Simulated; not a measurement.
With plane-wave PAW PBE, CdSe in the rock salt structure (Fm-3m) relaxes to a = 5.737 Å. Se has 6 nearest neighbours from 2.87 Å (octahedral); Cd has 6 nearest neighbours from 2.87 Å (octahedral). Against the elements it lies at -0.48 eV/atom, with no fitted shifts.

Electronic character: metallic (no gap). Gap from PBE with spin–orbit coupling: none (metallic).

An equation-of-state fit gives a bulk modulus of 60.1 GPa. The relaxed-ion elastic constants in GPa are C11 = 103, C12 = 38.8, C44 = 25.3. The elastic constants imply a Debye temperature near 235 K. The highest mode at Γ lies at 82 cm⁻¹. Bader charges are Se -0.79, Cd +0.79 e.

This is a known high-pressure phase of the composition, computed here at zero pressure and temperature. The PBE relaxation kept the symmetry of its start; of distortions, only those at the zone centre were tested. As this level gives no gap, shear constants depend on the k-mesh and smearing (Fermi–Dirac, 0.1 eV here). As this level gives no gap, phonon frequencies hold no LO–TO term and depend on the k-mesh and smearing (Fermi–Dirac, 0.1 eV here). The references are the lowest solids computed at this level, not always the standard phases. Spin–orbit coupling is left out wherever it is not named.

Potentials: the later of the program's two PAW sets.
